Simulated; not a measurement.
Computed with an electronic-structure code, DFT PBE, scalar-relativistic, plane waves, PAW, and for the lanthanide a 4f-in-core norm-conserving potential. All cells share a 770 eV cutoff and Γ-centred k meshes spaced about 0.3 Å⁻¹ or finer (0.25 for metals, 2π included). No spin polarisation.

These are static total energies at zero pressure.

Compare these two cells of ErSi, each relaxed at this level.

A.

```cif
data_structure
_symmetry_space_group_name_H-M 'Immm'
_symmetry_Int_Tables_number 71
_cell_length_a 3.4475
_cell_length_b 4.6576
_cell_length_c 5.7322
_cell_angle_alpha 90.000
_cell_angle_beta 90.000
_cell_angle_gamma 90.000
_cell_volume 92.04
loop_
_atom_site_label
_atom_site_type_symbol
_atom_site_symmetry_multiplicity
_atom_site_Wyckoff_symbol
_atom_site_fract_x
_atom_site_fract_y
_atom_site_fract_z
_atom_site_occupancy
Er1 Er 2 b 0.50000 0.00000 0.00000 1
Si1 Si 2 d 0.50000 0.00000 0.50000 1
```

B.

```cif
data_structure
_symmetry_space_group_name_H-M 'R-3m:H'
_symmetry_Int_Tables_number 166
_cell_length_a 4.5331
_cell_length_b 4.5331
_cell_length_c 7.4903
_cell_angle_alpha 90.000
_cell_angle_beta 90.000
_cell_angle_gamma 120.000
_cell_volume 133.29
loop_
_atom_site_label
_atom_site_type_symbol
_atom_site_symmetry_multiplicity
_atom_site_Wyckoff_symbol
_atom_site_fract_x
_atom_site_fract_y
_atom_site_fract_z
_atom_site_occupancy
Er1 Er 3 b 0.33333 0.66667 0.16667 1
Si1 Si 3 a 0.00000 0.00000 0.00000 1
```

**Question.** Which form is favoured at zero pressure, and by what margin per atom?

**Answer.** B is lower, by 29 meV/atom. A has space group Immm (No. 71), 23.0 Å³/atom and no gap on its mesh; B has space group R-3m (No. 166), 22.2 Å³/atom and no gap. Counting Si atoms around Er (those within 1.25 times the shortest such distance or 1.15 times the sum of covalent radii, 1.27 where that leaves under three), A and B both have Er 6. The denser one is the lower, and pressure would at first widen the difference. Both come from trial cells of a structure search. A cell as deposited in COD, relaxed alike to CrB type, Cmcm, lies 0.32 eV/atom below the lower of the two.

The k mesh leaves some 4 meV/atom of noise in the energy of each metallic cell. Cells relaxed within their symmetry can be saddle points.

The lanthanide is trivalent by construction, without f bands, f moments or other valences.

Run times: 3 of the runs behind this (PBE cell relaxation; inputs of 2 to 4 atoms) took 57 s to 4.1 min of wall time each, on one thread of Arm Neoverse V2. Launch command: `dft run input.yaml --threads 1 --pin off --max-ram 2816MiB --backend cpu --events-out ev --progress --plain --runs-dir out`. The hosts were shared, so the times are rough. The program was a development build.
